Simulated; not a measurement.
**BiTe under strain: Field gradients at the nuclei**

The cell is a COD entry, relaxed with PBE at fixed cell and then changed (z stretched by 3 %, ions relaxed).

```cif
data_structure
_symmetry_space_group_name_H-M 'P 1'
_symmetry_Int_Tables_number 1
_cell_length_a 4.6441
_cell_length_b 4.6441
_cell_length_c 4.5750
_cell_angle_alpha 60.491
_cell_angle_beta 60.491
_cell_angle_gamma 59.018
_cell_volume 69.74
loop_
_atom_site_label
_atom_site_type_symbol
_atom_site_fract_x
_atom_site_fract_y
_atom_site_fract_z
_atom_site_occupancy
Bi1 Bi 0.00000 0.00000 0.00000 1
Te2 Te 0.50000 0.50000 0.50000 1
```

Atom numbers follow the list; atoms alike are taken as one site, whose name carries the number of the first.

Level of theory: DFT, PBE, plane waves and PAW, scalar-relativistic, 420 eV cutoff, Γ-centred 13×13×13 k-points, Fermi–Dirac smearing 0.05 eV.

C_Q = eQV_zz/h, which is 24.18 MHz for Q = 1 b and V_zz = 10²¹ V/m²; η = (V_xx − V_yy)/V_zz.

²⁰⁹Bi: I = 9/2, Q = -516.0 mb. Nuclear quadrupole moments: year-2017 set (Pyykkö).

Problem. What field gradients does the calculation give at each kind of site?

Solution. 

```csv
site,atoms (order as listed),first shell,V_zz (10²¹ V/m²),η,C_Q (MHz)
Bi,1,6 Te at 3.23–3.33 Å,-5.83,0.00,72.7
Te,2,6 Bi at 3.23–3.33 Å,-1.30,0.00,–
```

An axis of threefold or higher order runs through Bi and Te, so V_zz lies along it and η is zero.

Te has no stable isotope with a ground-state quadrupole moment in the table, so no C_Q is given.

With no gap above 0.1 eV, as in a metal, the gradients can converge slowly in k. Spin–orbit coupling is left out, which by the program's warning shifts gradients at and beside heavy atoms such as Bi by some per cent, and by up to a factor of two.

The run behind this (2 atoms in its input) took 16 s of wall time on one thread of Intel Xeon Platinum 8488C (Sapphire Rapids), with a peak memory of 0.62 GiB. Launch command: `dft run input.yaml --threads 1 --pin off --max-ram 3072MiB --backend cpu --events-out ev --progress --plain --runs-dir out`. The host was shared, so the time is rough. The program was a development build.
